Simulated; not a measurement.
Input, command and steps of a relaxation.

```yaml
crystal:
  lattice:
    - [4.4817464596, 0.0, 0.0]
    - [0.0, 4.4817464596, 0.0]
    - [0.0, 0.0, 4.4817464596]
  atoms:
    - { symbol: Zn, position: [0.0, 0.0, 0.0] }
    - { symbol: Zn, position: [0.5, 0.5, 0.5] }
    - { symbol: Ni, position: [0.0, 0.5, 0.25] }
    - { symbol: Ni, position: [0.0, 0.5, 0.75] }
    - { symbol: Ni, position: [0.25, 0.0, 0.5] }
    - { symbol: Ni, position: [0.75, 0.0, 0.5] }
    - { symbol: Ni, position: [0.5, 0.75, 0.0] }
    - { symbol: Ni, position: [0.5, 0.25, 0.0] }
basis:
  ecutwfc: 420
kpoints:
  mp_grid: { grid: [4, 4, 4] }
hamiltonian:
  xc: pbe
scf:
  occupations: { method: gaussian, width: 0.1 }
  lower_state_search: "off"
output:
  forces: true
  stress: true
  eigenvalues: true
relax:
  adjacent_minimum: "off"
  f_tol: 0.04
  max_steps: 70
  cell: { stress_tol: 0.4 }
```

```bash
dft run input.yaml --threads 1 --pin off --max-ram 2560MiB --backend cpu --events-out ev --progress --plain --runs-dir out
```

Theory: DFT PBE, scalar-relativistic, plane waves, PAW.

Of 4 frames 4 are shown, positions in Å and forces in eV/Å; the SCF threshold varies from step to step. Steps run on the plane waves of an earlier cell, with a Pulay correction in the pressure. The basis is chosen afresh for the last frame, the zero of the energies, and at times for earlier ones too; energy and pressure step there, also at an unchanged geometry.

```xyz
8
Lattice="4.4817 0.0000 0.0000 0.0000 4.4817 0.0000 0.0000 0.0000 4.4817" Properties=species:S:1:pos:R:3:forces:R:3 pbc="T T T" step=1 free_energy_over_end_meV_per_atom=8.36 pressure_GPa=6.61
Zn    0.0000    0.0000    0.0000    0.0000    0.0000    0.0000
Zn    2.2409    2.2409    2.2409    0.0000    0.0000    0.0000
Ni    0.0000    2.2409    1.1204    0.0000    0.0000    0.0000
Ni    0.0000    2.2409    3.3613    0.0000    0.0000    0.0000
Ni    1.1204    0.0000    2.2409    0.0000    0.0000    0.0000
Ni    3.3613    0.0000    2.2409    0.0000    0.0000    0.0000
Ni    2.2409    3.3613    0.0000    0.0000    0.0000    0.0000
Ni    2.2409    1.1204    0.0000    0.0000    0.0000    0.0000
8
Lattice="4.5108 0.0000 0.0000 0.0000 4.5108 0.0000 0.0000 0.0000 4.5108" Properties=species:S:1:pos:R:3:forces:R:3 pbc="T T T" step=2 free_energy_over_end_meV_per_atom=1.96 pressure_GPa=2.98
Zn    0.0000    0.0000    0.0000    0.0000    0.0000    0.0000
Zn    2.2554    2.2554    2.2554    0.0000    0.0000    0.0000
Ni    0.0000    2.2554    1.1277    0.0000    0.0000    0.0000
Ni    0.0000    2.2554    3.3831    0.0000    0.0000    0.0000
Ni    1.1277    0.0000    2.2554    0.0000    0.0000    0.0000
Ni    3.3831    0.0000    2.2554    0.0000    0.0000    0.0000
Ni    2.2554    3.3831    0.0000    0.0000    0.0000    0.0000
Ni    2.2554    1.1277    0.0000    0.0000    0.0000    0.0000
8
Lattice="4.5353 0.0000 0.0000 0.0000 4.5353 0.0000 0.0000 0.0000 4.5353" Properties=species:S:1:pos:R:3:forces:R:3 pbc="T T T" step=3 free_energy_over_end_meV_per_atom=0.24 pressure_GPa=0.19
Zn    0.0000    0.0000    0.0000    0.0000    0.0000    0.0000
Zn    2.2677    2.2677    2.2677    0.0000    0.0000    0.0000
Ni    0.0000    2.2677    1.1338    0.0000    0.0000    0.0000
Ni    0.0000    2.2677    3.4015    0.0000    0.0000    0.0000
Ni    1.1338    0.0000    2.2677    0.0000    0.0000    0.0000
Ni    3.4015    0.0000    2.2677    0.0000    0.0000    0.0000
Ni    2.2677    3.4015    0.0000    0.0000    0.0000    0.0000
Ni    2.2677    1.1338    0.0000    0.0000    0.0000    0.0000
8
Lattice="4.5353 0.0000 0.0000 0.0000 4.5353 0.0000 0.0000 0.0000 4.5353" Properties=species:S:1:pos:R:3:forces:R:3 pbc="T T T" step=4 free_energy_over_end_meV_per_atom=0.00 pressure_GPa=0.17
Zn    0.0000    0.0000    0.0000    0.0000    0.0000    0.0000
Zn    2.2677    2.2677    2.2677    0.0000    0.0000    0.0000
Ni    0.0000    2.2677    1.1338    0.0000    0.0000    0.0000
Ni    0.0000    2.2677    3.4015    0.0000    0.0000    0.0000
Ni    1.1338    0.0000    2.2677    0.0000    0.0000    0.0000
Ni    3.4015    0.0000    2.2677    0.0000    0.0000    0.0000
Ni    2.2677    3.4015    0.0000    0.0000    0.0000    0.0000
Ni    2.2677    1.1338    0.0000    0.0000    0.0000    0.0000
```

The start puts this composition into another compound's structure type, which needn't suit it. At the end the space group is Pm-3n (tolerance 0.05 Å).

The run took 26 s on 1 thread of Arm Neoverse V1 (shared host), peak memory 0.4 GiB.

The k mesh is coarse. Spin polarisation was left out, and a magnetic state may lie lower.